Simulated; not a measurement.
BN (NiAs type, P6_3/mmc), DFT-PBEsol with PAW potentials, all energies at zero smearing, with the estimated change up to a 700 eV cutoff added, with one set of potentials and settings (totals compare only within such a set). Cell of 4 atoms (2 B, 2 N): -1060.868 eV.

```tsv
element	reference phase	E (eV/atom)
B	R-3m, 12 atoms in the cell	-152.6698
N	P2_13, 8 atoms in the cell	-378.4882
```

Formation energy per atom, worked out: (-1060.868 − 2×(-152.6698) − 2×(-378.4882))/4 = 0.362 eV/atom (35 kJ per mol of atoms), at 0 K, without zero-point energy or fitted corrections.

A made-up cell: these elements were put on the sites of a structure type. Its sites differ from those of the usual phase in this space group: another stacking or structure type. The PBEsol relaxation kept the symmetry of its start. At this level the phase is dynamically unstable (imaginary phonons). Its formation energy is positive at this level, so the cell may be metastable or incomplete. The references are the lowest solids computed at this level, not always the standard phases (solids in place of the gases).

Potentials: the later of the program's two PAW sets.
